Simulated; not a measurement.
Geometry optimisation: input, command and trajectory.

```yaml
crystal:
  lattice:
    - [4.0842954097, 0.0, 0.0]
    - [-2.0421477048, 3.5371035814, 0.0]
    - [0.0, 0.0, 3.2244440686]
  atoms:
    - { symbol: Ga, position: [0.0, 0.0, 0.0] }
    - { symbol: Pt, position: [0.3333333333, 0.6666666667, 0.5] }
    - { symbol: Pt, position: [0.6666666667, 0.3333333333, 0.5] }
basis:
  ecutwfc: 420
kpoints:
  mp_grid: { grid: [6, 6, 6] }
hamiltonian:
  xc: pbe
scf:
  occupations: { method: gaussian, width: 0.1 }
  lower_state_search: "off"
output:
  forces: true
  stress: true
  eigenvalues: true
relax:
  adjacent_minimum: "off"
  f_tol: 0.04
  max_steps: 70
  cell: { stress_tol: 0.4 }
```

```bash
dft run input.yaml --threads 1 --pin off --max-ram 2560MiB --backend cpu --events-out ev --progress --plain --runs-dir out
```

These are results of DFT PBE, scalar-relativistic, plane waves, PAW, not measurements.

Of 8 frames 8 are shown, positions in Å and forces in eV/Å; the SCF threshold varies from step to step. Steps run on the plane waves of an earlier cell, with a Pulay correction in the pressure. The basis is chosen afresh for the last frame, the zero of the energies, and at times for earlier ones too; energy and pressure step there, also at an unchanged geometry.

```xyz
3
Lattice="4.0843 0.0000 0.0000 -2.0421 3.5371 0.0000 0.0000 0.0000 3.2244" Properties=species:S:1:pos:R:3:forces:R:3 pbc="T T T" step=1 free_energy_over_end_meV_per_atom=402.68 pressure_GPa=31.86
Ga    0.0000    0.0000    0.0000    0.0000    0.0000    0.0000
Pt    0.0000    2.3581    1.6122    0.0000    0.0000    0.0000
Pt    2.0421    1.1790    1.6122    0.0000    0.0000    0.0000
3
Lattice="4.2832 0.0000 0.0000 -2.1416 3.7093 0.0000 0.0000 0.0000 3.2554" Properties=species:S:1:pos:R:3:forces:R:3 pbc="T T T" step=2 free_energy_over_end_meV_per_atom=172.76 pressure_GPa=3.93
Ga    0.0000    0.0000    0.0000    0.0000    0.0000    0.0000
Pt    0.0000    2.4729    1.6277    0.0000    0.0000    0.0000
Pt    2.1416    1.2364    1.6277    0.0000    0.0000    0.0000
3
Lattice="4.3605 0.0000 0.0000 -2.1803 3.7763 0.0000 0.0000 0.0000 3.0964" Properties=species:S:1:pos:R:3:forces:R:3 pbc="T T T" step=3 free_energy_over_end_meV_per_atom=124.24 pressure_GPa=0.70
Ga    0.0000    0.0000    0.0000    0.0000    0.0000    0.0000
Pt    0.0000    2.5176    1.5482    0.0000    0.0000    0.0000
Pt    2.1803    1.2588    1.5482    0.0000    0.0000    0.0000
3
Lattice="4.4150 0.0000 0.0000 -2.2075 3.8235 0.0000 0.0000 0.0000 2.9392" Properties=species:S:1:pos:R:3:forces:R:3 pbc="T T T" step=4 free_energy_over_end_meV_per_atom=53.22 pressure_GPa=0.60
Ga    0.0000    0.0000    0.0000    0.0000    0.0000    0.0000
Pt    0.0000    2.5490    1.4696    0.0000    0.0000    0.0000
Pt    2.2075    1.2745    1.4696    0.0000    0.0000    0.0000
3
Lattice="4.4828 0.0000 0.0000 -2.2414 3.8822 0.0000 0.0000 0.0000 2.7793" Properties=species:S:1:pos:R:3:forces:R:3 pbc="T T T" step=5 free_energy_over_end_meV_per_atom=2.99 pressure_GPa=1.74
Ga    0.0000    0.0000    0.0000    0.0000    0.0000    0.0000
Pt    0.0000    2.5881    1.3897    0.0000    0.0000    0.0000
Pt    2.2414    1.2941    1.3897    0.0000    0.0000    0.0000
3
Lattice="4.4984 0.0000 0.0000 -2.2492 3.8958 0.0000 0.0000 0.0000 2.7745" Properties=species:S:1:pos:R:3:forces:R:3 pbc="T T T" step=6 free_energy_over_end_meV_per_atom=2.01 pressure_GPa=0.72
Ga    0.0000    0.0000    0.0000    0.0000    0.0000    0.0000
Pt    0.0000    2.5972    1.3872    0.0000    0.0000    0.0000
Pt    2.2492    1.2986    1.3872    0.0000    0.0000    0.0000
3
Lattice="4.5054 0.0000 0.0000 -2.2527 3.9018 0.0000 0.0000 0.0000 2.7781" Properties=species:S:1:pos:R:3:forces:R:3 pbc="T T T" step=7 free_energy_over_end_meV_per_atom=1.90 pressure_GPa=-0.03
Ga    0.0000    0.0000    0.0000    0.0000    0.0000    0.0000
Pt    0.0000    2.6012    1.3891    0.0000    0.0000    0.0000
Pt    2.2527    1.3006    1.3891    0.0000    0.0000    0.0000
3
Lattice="4.5054 0.0000 0.0000 -2.2527 3.9018 0.0000 0.0000 0.0000 2.7781" Properties=species:S:1:pos:R:3:forces:R:3 pbc="T T T" step=8 free_energy_over_end_meV_per_atom=0.00 pressure_GPa=0.22
Ga    0.0000    0.0000    0.0000    0.0000    0.0000    0.0000
Pt    0.0000    2.6012    1.3891    0.0000    0.0000    0.0000
Pt    2.2527    1.3006    1.3891    0.0000    0.0000    0.0000
```

The start puts this composition into another compound's structure type, which needn't suit it. At the end the space group is P6/mmm (tolerance 0.05 Å).

Time: 20 s on 1 thread of Arm Neoverse V1 (shared host), peak memory 0.34 GiB.

The k mesh is coarse. Spin–orbit coupling is left out, which can shift energies with elements as heavy as these.